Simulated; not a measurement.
## Calculated ⁸⁷Sr NMR of the central transition for Sr3AlN3

Cell: a computed structure from the Materials Project (it need not be an observed phase), atoms as given.

Space group P6_3/m (No. 176); a = 7.6614, c = 5.3959 Å, γ = 120.00°.

| site | Wyckoff | site symmetry | x | y | z |
| --- | --- | --- | --- | --- | --- |
| Sr | 6h | m.. | 0.9278 | 0.6406 | 0.2500 |
| Al | 2c | -6.. | 0.6667 | 0.3333 | 0.7500 |
| N | 6h | m.. | 0.8939 | 0.5895 | 0.7500 |

One atom of each set is listed.

The numbers come from a DFT calculation (r2SCAN, plane waves and PAW, scalar-relativistic, 500 eV cutoff, Γ-centred 4×4×5 k-points, Fermi–Dirac smearing 0.02 eV).

⁸⁷Sr has I = 9/2 and Q = 305.0 mb (Pyykkö 2018); at 11.7 T its Larmor frequency is ν₀ = 21.7 MHz. Only the quadrupole interaction is simulated: positions count from each site's isotropic chemical shift, and shift anisotropy, dipolar and J coupling are left out.

**Question.** Simulate the second-order pattern (static powder, Gaussian broadening 100 kHz) of site Sr (5 N at 2.55–2.83 Å).

**Answer.** The calculation gives C_Q = 85.0 MHz and η = 0.03, so ν_Q = 3.54 MHz and the centre of gravity lies at -21386 ppm (-463 kHz).

(offset (kHz), height): (-1731.4, 0), (-1611.5, 35), (-1491.7, 100), (-1371.8, 67), (-1252.0, 50), (-1132.1, 42), (-1012.3, 38), (-892.4, 35), (-772.6, 33), (-652.7, 32), (-532.9, 31), (-413.0, 30), (-293.1, 30), (-173.3, 30), (-53.4, 29), (66.4, 24), (186.3, 24), (306.1, 26), (426.0, 29), (545.8, 33), (665.7, 42), (785.5, 70), (905.4, 40), (1025.2, 0)

With ν_Q/ν₀ up to 0.16, terms beyond second order are no longer negligible.

Without spin–orbit coupling (the program notes it for Sr) the gradients can shift by some per cent, and by up to a factor of two, as the program warns.

Timing: the run behind this (14 atoms in its input) needed 38 s on one thread of Intel Xeon Platinum 8259CL (Skylake/Cascade Lake). Launch command: `dft run input.yaml --threads 1 --pin off --max-ram 2560MiB --backend cpu --events-out ev --progress --plain --runs-dir out`. The host was shared, and the program was a development build.
